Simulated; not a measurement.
GaP (CsCl type, Pm-3m) at seven volumes, PBEsol (plane waves, PAW), scaled uniformly. One row is withheld.

```tsv
V (Å³/atom)	P (GPa)
14.388	10.08
14.862	6.20
15.337	?
15.811	-0.01
16.285	-2.29
16.760	-4.27
17.234	-5.94
```

**Question.** Fit the shown pressures and predict the withheld one.

**Answer.** P = (3/2)B₀(x^(7/2) − x^(5/2))[1 + (3/4)(B′ − 4)(x − 1)] with x = (V₀/V)^(2/3). Least squares on the six rows gives V₀ = 15.818 Å³/atom, B₀ = 85.0 GPa, B′ = 4.77. At V = 15.337, x = 1.0208 and P = 2.83 GPa. The run itself gave 2.80 GPa.

The cell is a constructed one: a structure type filled with these elements; neither database checked (COD, Materials Project) lists it. It is not the phase usual at ambient conditions (space group No. 216). Symmetry was held in the PBEsol relaxation. At this level the phase is mechanically unstable. Scalar-relativistic: spin–orbit coupling is off unless named, which matters more the heavier the elements.

Potentials: the earlier of the program's two PAW sets. The files were generated under PBE; for other functionals the program regenerates the frozen cores, and for LDA and PBEsol the local potential too.
